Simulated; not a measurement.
**MgO3 and its competing phases**

Theory: DFT PBE, scalar-relativistic, plane waves, PAW. All cells share a 420 eV cutoff and Γ-centred k meshes spaced at most about 0.3 Å⁻¹ (about 0.25 or finer for metals, 2π included). Cells run with spin keep no moment; the others have no spin polarisation.

Formation energies are uncorrected and refer to the elements' standard structures at the same level (O₂ as a molecule).

All energies are static (0 K, no zero-point motion).

The competitors are the elements and 2 reference phases of this chemical system (from databases or known types: MgO, MgO2), relaxed at the same level; other known phases may be missing.

The candidate was reached from: random cell.

```cif
data_structure
_symmetry_space_group_name_H-M 'P 1'
_symmetry_Int_Tables_number 1
_cell_length_a 3.6113
_cell_length_b 3.6113
_cell_length_c 3.6113
_cell_angle_alpha 109.471
_cell_angle_beta 109.471
_cell_angle_gamma 109.471
_cell_volume 36.26
loop_
_atom_site_label
_atom_site_type_symbol
_atom_site_fract_x
_atom_site_fract_y
_atom_site_fract_z
_atom_site_occupancy
Mg1 Mg 0.00000 0.00000 0.00000 1
O1 O 0.00000 0.50000 0.50000 1
O2 O 0.50000 0.00000 0.50000 1
O3 O 0.50000 0.50000 0.00000 1
```

Task: Is it stable, and against what?

Result: Not stable. Its formation energy is -0.540 eV/atom. The lowest competing mixture at this composition is this:

```
 phase      space group             source  share of atoms  ΔE_f (eV/atom)
O₂ gas                -            element          0.5000           0.000
   MgO  Fm-3m (No. 225)  Materials Project          0.5000          -2.685
```

The mixture lies at -1.343 eV/atom, and the candidate lies 0.80 eV/atom above it. The candidate matches no cell in the subsets of the Crystallography Open Database and the Materials Project at hand. Such a cell could exist only far from equilibrium.
